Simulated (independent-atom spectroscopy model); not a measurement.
# Photoelectron survey of InP

Material: InP, density 4.81 g/cm³ (nominal value). Simulated survey. Each area is atoms × Dirac-Hartree-Slater cross section × dipole angular factor (unpolarised light) × TPP-2M mean free path, with flat transmission and tabulated elemental binding energies, so there are no chemical shifts. The TPP-2M gap parameter is 1.3 eV. The tabulated P 2p energy lies about 5 eV above that of elemental phosphorus, near the values of phosphates. Listed are full shells bound by more than 14 eV, with kinetic energy above 150 eV and area above 1 % of the strongest (a doublet is listed only if both partners pass the cuts on binding and kinetic energy, and then whole if its stronger partner passes 1 %); Auger lines and the 2s levels of N, O and F are left out, and shallow levels are bands in real solids.

Conditions: photon energy 1486.7 eV, 54.7° between source and analyser.

```csv
binding energy (eV),assignment,relative intensity
16.2,P 3s,1.1
16.9,In 4d5/2,13.3
17.7,In 4d3/2,9.3
73.5,In 4p,23.6
122.9,In 4s,7.0
135.3,P 2p3/2,7.4
136.2,P 2p1/2,3.8
189.3,P 2s,10.7
443.9,In 3d5/2,100.0
451.4,In 3d3/2,68.7
665.3,In 3p3/2,57.6
703.2,In 3p1/2,27.4
827.2,In 3s,17.6
```

Problem. How do the shares of the listed intensity compare with the atomic fractions?

Solution. In: 93.4 % of the intensity, 50.0 % of the atoms; P: 6.6 % of the intensity, 50.0 % of the atoms. Subshell cross sections and mean free paths differ from peak to peak.
